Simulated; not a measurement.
# HfRu$_{3}$: distorted cells

The calculation used DFT PBE, scalar-relativistic, plane waves, PAW.

Cutoff 420 eV; k points 10×10×10 on the computed 4-atom cell (Γ-centred); Gaussian smearing, width 0.10 eV; no spin polarisation.

Reference cell:

```xyz
4
Lattice="3.9558 0.0000 0.0000 0.0000 3.9558 0.0000 0.0000 0.0000 3.9558" Properties=species:S:1:pos:R:3 pbc="T T T"
Hf    0.0000    0.0000    0.0000
Ru    1.9779    1.9779    0.0000
Ru    1.9779    0.0000    1.9779
Ru    0.0000    1.9779    1.9779
```

Each variant moves atoms of this cell by the vectors given, if any (Å), and then applies a symmetric strain (tensor components, Cartesian axes). The reference cell isn't relaxed at this level. Energies are per atom at zero smearing, counted from the lowest variant. Pressure is positive in compression.

1. strain (xx yy zz yz xz xy, %) 4.34 4.34 4.34 0.00 0.00 0.00
2. strain (xx yy zz yz xz xy, %) -3.38 -3.38 -3.38 0.00 0.00 0.00
3. no strain; moves: Ru4 (0.000, 0.225, 0.000)
4. strain (xx yy zz yz xz xy, %) -2.79 -2.79 -2.79 0.00 0.00 0.00
5. strain (xx yy zz yz xz xy, %) -3.98 -3.98 -3.98 0.00 0.00 0.00

```tsv
result	ΔE (meV/atom)	P (GPa)	largest force (eV/Å)
A	115.7	35.56	0.00
B	63.9	28.64	0.00
C	0.0	1.46	1.89
D	23.0	22.39	0.00
E	120.8	-22.68	0.00
```

Problem. Which variant gave which result?

Solution. A is 5, B is 2, C is 3, D is 4, E is 1. The pressure falls as the cell grows: from the smallest volume to the largest the variants are 5, 2, 4, 3, 1.

Spin–orbit coupling is left out, which can shift energies with elements as heavy as these.

Time and hardware: 5 timed runs behind this (PBE single point; inputs of 4 atoms) took 7.8 to 62 s of wall time each (median 8.2 s), on one thread (processor not recorded). Launch command: `dft run input.yaml --threads 1 --pin off --max-ram 1331MiB --backend cpu --events-out ev --progress --plain --runs-dir out`. The program was a development build.
